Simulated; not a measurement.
One stationary structure of Ti. Method: PBE (plane waves to 420 eV, PAW, scalar-relativistic).

```
CELL_PARAMETERS angstrom
      2.93583     0.00000     0.00000
     -1.46791     2.54250     0.00000
      0.00000     0.00000     9.36643
ATOMIC_POSITIONS crystal
  Ti 0.00000 0.00000 0.00000
  Ti 0.00000 0.00000 0.50000
  Ti 0.33333 0.66667 0.25000
  Ti 0.66667 0.33333 0.75000
```

Determine the symmetry and give the standard cell with its independent sites.

Space group P6₃/mmc (No. 194); a = b = 2.936 Å, c = 9.366 Å, α = β = 90.00°, γ = 120.00°

```
atom  site  symmetry       x       y       z
----  ----  --------  ------  ------  ------
Ti      2a      -3m.  0.0000  0.0000  0.0000
Ti      2c      -6m2  0.3333  0.6667  0.2500
```

This is the AFLOW prototype A_hP4_194_ac (A3', as in La).

Give the shortest distances between elements (the closest pairs, up to four, under 3.6 Å).

Ti–Ti 2.89 Å.

- Volume per atom: 17.48 Å³
- Band gap: zero (metallic)
- Density of states at the Fermi level: about 1.5 states/eV/atom (0.05 eV Fermi–Dirac broadening, 18×18×5 k-mesh)

No spin polarisation in the result.

The run could not lose the symmetry of its start, so the end can be a saddle point.

All atoms sit on sites fixed by symmetry, so only the cell could relax.

The relaxed structure here is a generated cell of Ti: the first start was made by placing the elements on the sites of a structure type, and the end was not matched to a known phase here, so it may be hypothetical. A known form of Ti has the same space group but another cell.
